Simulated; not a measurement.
A starting guess for Te2Mo:

```
CELL_PARAMETERS angstrom
      5.85911     0.00000     0.00000
      0.00000     7.15100     0.00000
      0.00000     0.00000     4.46413
ATOMIC_POSITIONS crystal
  Mo 0.00000 0.00000 0.00000
  Mo 0.50000 0.50000 0.50000
  Te 0.20040 0.37870 0.00000
  Te 0.70040 0.12130 0.50000
  Te 0.29960 0.87870 0.50000
  Te 0.79960 0.62130 0.00000
```

**Question.** What pressure and largest force component does PBE in a plane-wave PAW code find here?

**Answer.** -10.6 GPa and 0.92 eV/Å.

**Question.** Cell and atoms are relaxed under the start's symmetry. What changes?

**Answer.** The volume shrinks by 22.6 % and the energy changes by -513 meV/atom; space group Pnnm. Structure at the end of this first relaxation, on a coarse k-mesh:
```
CELL_PARAMETERS angstrom
      6.05386     0.00000     0.00000
      0.00000     6.84161     0.00000
      0.00000     0.00000     3.49484
ATOMIC_POSITIONS crystal
  Mo 0.00000 0.00000 0.00000
  Mo 0.50000 0.50000 0.50000
  Te 0.19512 0.35423 0.00000
  Te 0.69512 0.14577 0.50000
  Te 0.30488 0.85423 0.50000
  Te 0.80488 0.64577 0.00000
```

A made-up cell: these elements were put on the sites of a structure type; neither database checked (COD, Materials Project) lists it. It is not the phase usual at ambient conditions (space group No. 194). The cell was relaxed with PBE under the symmetry of its start; its stability against distortions is not shown here. No spin polarisation was allowed. Spin–orbit coupling is left out wherever it is not named.

Potentials: the later of the program's two PAW sets.
